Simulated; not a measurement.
A starting guess for InP:

```
CELL_PARAMETERS angstrom
      4.12101     0.00000     0.00000
     -2.06051     3.56890     0.00000
      0.00000     0.00000     6.74927
ATOMIC_POSITIONS crystal
  In 0.66667 0.33333 0.00000
  In 0.33333 0.66667 0.50000
  P  0.66667 0.33333 0.62520
  P  0.33333 0.66667 0.12520
```

Q: What pressure does PBEsol in a plane-wave PAW code find here?

A: 1.6 GPa.

Q: Cell and atoms are relaxed under the start's symmetry. What changes?

A: The volume grows by 2.3 % and the energy changes by -3 meV/atom; space group P6_3mc. Structure at the end of this first relaxation, on a coarse k-mesh:
```
CELL_PARAMETERS angstrom
      4.14968     0.00000     0.00000
     -2.07484     3.59372     0.00000
      0.00000     0.00000     6.80724
ATOMIC_POSITIONS crystal
  In 0.66667 0.33333 0.99994
  In 0.33333 0.66667 0.49994
  P  0.66667 0.33333 0.62526
  P  0.33333 0.66667 0.12526
```

The cell is a constructed one: a structure type filled with these elements; the Crystallography Open Database copy checked does not list it. It is not the phase usual at ambient conditions (space group No. 216). Symmetry was held in the PBEsol (later HSE06) relaxation; its stability against distortions is not shown here.

Potentials: the later of the program's two PAW sets.
